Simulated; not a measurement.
Vacancy hop by nudged elastic band: MgGaAu

Input:

```yaml
crystal:
  lattice:
    - [7.43174981, 4.7e-07, 0.0]
    - [-3.715875, 6.43608407, 0.0]
    - [0.0, 0.0, 6.805796]
  atoms:
    - { symbol: Au, position: [-0.00343223, -0.00072535, 0.0010458] }
    - { symbol: Au, position: [0.33242706, 0.66921898, 0.25024355] }
    - { symbol: Au, position: [0.66422917, 0.33349666, 0.25179711] }
    - { symbol: Ga, position: [0.28337475, -0.00073783, 0.25238198] }
    - { symbol: Ga, position: [0.71724204, 0.71993312, 0.24738804] }
    - { symbol: Ga, position: [0.00293337, 0.28359318, 0.25160735] }
    - { symbol: Mg, position: [0.61646678, 0.00121746, -0.00011976] }
    - { symbol: Mg, position: [0.38637922, 0.3912752, 0.00267186] }
    - { symbol: Mg, position: [-0.00022258, 0.61626619, -0.00170856] }
    - { symbol: Au, position: [0.00077386, 0.00280947, 0.50041622] }
    - { symbol: Au, position: [0.33188017, 0.66614665, 0.75060197] }
    - { symbol: Au, position: [0.66553177, 0.33573692, 0.75234599] }
    - { symbol: Ga, position: [0.71583255, 0.71561934, 0.75527747] }
    - { symbol: Ga, position: [-0.00179894, 0.27667075, 0.74794689] }
    - { symbol: Mg, position: [0.61339709, -0.00188655, 0.50306527] }
    - { symbol: Mg, position: [0.38944747, 0.38821965, 0.50290834] }
    - { symbol: Mg, position: [-0.00085626, 0.61291155, 0.49698698] }
kpoints:
  mp_grid: { grid: [2, 2, 2] }
magnetization:
  spin_polarized: false
scf:
  occupations: { method: cold, width: 0.15 }
hamiltonian:
  pseudopotentials: { kind: paw }
  xc: pbe
basis:
  ecutwfc: 420
neb:
  images: 5
  relax_end_points: true
  climbing: true
  f_tol: 0.1
  max_iterations: 40
  order_check: false
  final_atoms:
    - { symbol: Au, position: [-0.00343223, -0.00072535, 0.0010458] }
    - { symbol: Au, position: [0.33242706, 0.66921898, 0.25024355] }
    - { symbol: Au, position: [0.66422917, 0.33349666, 0.25179711] }
    - { symbol: Ga, position: [0.28337475, -0.00073783, 0.25238198] }
    - { symbol: Ga, position: [0.71724204, 0.71993312, 0.24738804] }
    - { symbol: Ga, position: [0.00293337, 0.28359318, 0.25160735] }
    - { symbol: Mg, position: [0.61646678, 0.00121746, -0.00011976] }
    - { symbol: Mg, position: [0.38637922, 0.3912752, 0.00267186] }
    - { symbol: Mg, position: [-0.00022258, 0.61626619, -0.00170856] }
    - { symbol: Au, position: [0.00077386, 0.00280947, 0.50041622] }
    - { symbol: Au, position: [0.33188017, 0.66614665, 0.75060197] }
    - { symbol: Au, position: [0.66553177, 0.33573692, 0.75234599] }
    - { symbol: Ga, position: [0.71583255, 0.71561934, 0.75527747] }
    - { symbol: Ga, position: [0.28071404, 0.00091961, 0.7485385] }
    - { symbol: Mg, position: [0.61339709, -0.00188655, 0.50306527] }
    - { symbol: Mg, position: [0.38944747, 0.38821965, 0.50290834] }
    - { symbol: Mg, position: [-0.00085626, 0.61291155, 0.49698698] }
```

The command:

```bash
dft run input.yaml --threads 4 --pin off --max-ram 8192MiB --backend cpu --events-out ev --progress --plain --runs-dir out
```

Origin of the cell: a database entry, scaled a little.

The cell is 1×1×2 cells of MgGaAu with one Ga taken out; atom 14 (Ga) hops into the empty site, 3.59 Å away before the end points are relaxed. All atoms were shaken by about 0.02 Å first.

Output (shortened):

```
Warning: neb: disabling space-group detection — the band's intermediate images generally break the endpoint symmetry, so no spatial operation reduces the k-mesh or symmetrises the density, ex […]
Pseudopotentials: kind: paw
Pseudopotential: Au, paw, valence charge 19, recommended cutoff 420 eV (normal), Au.paw
Pseudopotential: Ga, paw, valence charge 13, recommended cutoff 420 eV (normal), Ga.paw
Pseudopotential: Mg, paw, valence charge 10, recommended cutoff 420 eV (normal), Mg.paw
Functional definition: PBE
  exchange = pbe_x(kappa = kappa, mu = beta*pi^2/3)
  correlation = pbe_c(beta = beta)
parallel-image band execution: 4 concurrent image workers
NEB image 0
Crystal: 17 atoms, lattice volume = 325.531 Å³
Basis set: ecut = 420 eV, 6395 PW (Γ), exchange–correlation on 100×100×96 points (8 copies of the dense FFT grid, shifted against one another)
[… 9 lines left out …]
Initial density: superposition of atomic densities (neutral atoms: chi_scale 0, normalization atom), corrected by the library's trained network
Functional: x = pbe(κ = 0.804, μ = 0.219515), c = pbe(β = 0.066725)
SCF iter   1: F=—  HF=-109360.797041 eV  Δρ=4.14e-3  dr2=2.21e-1  defer=15
SCF iter   2: F=—  HF=-109360.761978 eV  S|Δr|=    0.00e0  Δρ=1.78e-3  dr2=1.92e-2  defer=25
SCF iter   3: F=—  HF=-109360.760879 eV  S|Δr|=    0.00e0  Δρ=1.08e-3  dr2=7.36e-3  defer=25
[… 3 lines left out …]
SCF iter   7: F=—  HF=-109360.759029 eV  S|Δr|=    0.00e0  Δρ=2.83e-5  dr2=3.32e-6  defer=25
SCF iter   8: F=—  HF=-109360.759029 eV  S|Δr|=    0.00e0  Δρ=1.00e-5  dr2=4.09e-7  defer=25
SCF iter   9: F=-109360.759029 eV  HF=-109360.759029 eV  S|Δr|=    0.00e0  Δρ=3.72e-6  dr2=5.20e-8
NEB iter   1: max|band force component| = 1.015e1 eV/Å  barrier→ = 4.7479 eV  barrier← = 4.7258 eV  Δτ_max = 0.2000 Å  (65 SCF iters)
NEB iter   2: max|band force component| = 4.824e0 eV/Å  barrier→ = 2.4396 eV  barrier← = 2.4176 eV  Δτ_max = 0.1311 Å  (47 SCF iters)
NEB iter   3: max|band force component| = 1.977e0 eV/Å  barrier→ = 1.4009 eV  barrier← = 1.3788 eV  Δτ_max = 0.1934 Å  (44 SCF iters)
NEB iter   4: max|band force component| = 5.171e-1 eV/Å  barrier→ = 1.1294 eV  barrier← = 1.1074 eV  Δτ_max = 0.0956 Å  (44 SCF iters)
NEB iter   5: max|band force component| = 3.834e-1 eV/Å  barrier→ = 1.0892 eV  barrier← = 1.0672 eV  CI = image 3  Δτ_max = 0.1687 Å  (38 SCF iters)
NEB iter   6: max|band force component| = 8.430e-2 eV/Å  barrier→ = 1.1024 eV  barrier← = 1.0804 eV  CI = image 3  Δτ_max = 0.0000 Å  (40 SCF iters)
--- NEB band (7 images, 6 band iterations, 278 SCF iterations, 150 more in tests of the images' electronic states and relaxations of end points) ---
  forward barrier  = 1.102436 eV
  backward barrier = 1.080351 eV
  lagrangian_above_aufbau_ev (what the smearing adds, to first order; not taken off the barriers): saddle image -0.007651 eV, end points -0.000515 and -0.004572 eV
  climbing image's point = of an order that was not read
  energies are F+E_penalty+E_count in eV, relative to image 0
  image     s (Å)  Δ vs image 0  max|band force component| (eV/Å)
      0    0.0000      0.000000                                 —
      1    0.6608      0.309739                          5.191e-2
      2    1.3216      0.830501                          8.430e-2
  *   3    1.9824      1.102436                          3.942e-2
      4    2.7512      0.731708                          7.937e-2
      5    3.5197      0.154455                          3.871e-2
      6    4.2877      0.022085                                 —
```

The converged band:

```csv
image,path over all atoms (Å),ΔF (eV),Ga x,y,z (Å)
0,0.00,0.000,-1.08,1.71,5.13
1,0.66,0.310,-0.51,1.62,5.08
2,1.32,0.831,0.06,1.38,5.09
3,1.98,1.102,0.62,1.08,5.12
4,2.75,0.732,1.25,0.69,5.14
5,3.52,0.154,1.77,0.21,5.13
6,4.29,0.022,2.00,-0.08,5.11
```

Highest image (3), forces in eV/Å:

```xyz
17
Lattice="7.432 0.000 0.000 -3.716 6.436 0.000 0.000 0.000 6.806" Properties=species:S:1:pos:R:3:forces:R:3 pbc="T T T" image=3
Au   -0.078   -0.134    0.289   -0.004    0.007    0.016
Au   -0.041    4.305    2.011   -0.014    0.008    0.010
Au    3.740    2.120    1.403   -0.009    0.006    0.003
Ga    2.163   -0.039    1.662    0.018    0.000    0.002
Ga    2.594    4.498    1.719   -0.009   -0.017    0.001
Ga   -1.120    1.863    1.746   -0.015   -0.003   -0.007
Mg    4.502   -0.171   -0.040   -0.008    0.020    0.026
Mg    1.207    2.702    0.211    0.031   -0.019    0.006
Mg   -2.034    4.009   -0.073   -0.016   -0.007    0.024
Au   -0.081   -0.120    3.130    0.013    0.003   -0.001
Au    0.118    4.209    4.902   -0.011   -0.004   -0.040
Au    3.556    2.207    5.317    0.010    0.010    0.024
Ga    2.763    4.810    5.109    0.014   -0.011   -0.015
Ga    0.621    1.077    5.118    0.029    0.006   -0.015
Mg    4.485    0.255    3.486   -0.010   -0.016   -0.034
Mg    1.706    2.391    3.192   -0.031    0.000    0.014
Mg   -2.409    3.810    3.457    0.013    0.020   -0.015
```

Barrier of this path: 1.10 eV forwards, 1.08 eV backwards, after 6 band iterations.

Caveats: no moments, though an odd count or open d shells may carry them; no spin-orbit coupling, though heavy elements are present; the k mesh is coarse if the cell is a metal; a small cell with a neutral vacancy and no spin, whose shape can make like sites unlike; the cell is held at a rescaled volume, and strain moves barriers; the hop was drawn among near neighbours and need not be the easiest path; few images and a loose tolerance, and neither the top nor the ends were tested for their order.

Time: 6.7 min on 4 threads of Arm Neoverse V1, on a shared host, peak memory 2.4 GiB, from the program's own first density.
